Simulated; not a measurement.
# Electrostatic potentials at the O nuclei in KPHNO2

Cell: a computed structure from the Materials Project (it need not be an observed phase).

Space group R-3:H (No. 148); a = 12.8986, c = 10.2662 Å, γ = 120.00°.

| site | Wyckoff | site symmetry | x | y | z |
| --- | --- | --- | --- | --- | --- |
| K | 18f | 1 | 0.7050 | 0.1086 | 0.4233 |
| H | 18f | 1 | 0.8323 | 0.9712 | 0.4296 |
| P | 18f | 1 | 0.1220 | 0.1455 | 0.6979 |
| N | 18f | 1 | 0.8681 | 0.9784 | 0.3374 |
| O25 | 18f | 1 | 0.2011 | 0.2413 | 0.6005 |
| O31 | 18f | 1 | 0.8272 | 0.9706 | 0.8414 |

One atom of each set is listed; the run and its k-mesh use a cell of 36 atoms with edges of 8.20, 8.20, 8.20 Å.

Computed with an electronic-structure code: DFT, PBE, plane waves and PAW, scalar-relativistic, 420 eV cutoff, Γ-centred 3×3×3 k-points, Fermi–Dirac smearing 0.02 eV.

The potential at a nucleus is that of all electrons and the other nuclei. A higher potential binds the core electrons more strongly, so differences between sites of one element are the initial-state part of core-level shifts.

Problem. Rank the O sites by the potential at the nucleus, lowest first, and give each against the lowest.
A. O31: 1 P at 1.51 Å; also 3 K at 2.78–2.93 Å
B. O25: 1 P at 1.52 Å; also 1 H at 1.97 Å, 3 K at 2.89–2.97 Å

Solution. A (0.00 V), B (0.19 V).

The run behind this (36 atoms in its input) took 54 s of wall time on one thread of Arm Neoverse V2. Command: `dft run input.yaml --threads 1 --pin off --max-ram 2560MiB --backend cpu --events-out ev --progress --plain --runs-dir out`. The host was shared with other jobs. The program was a development build.
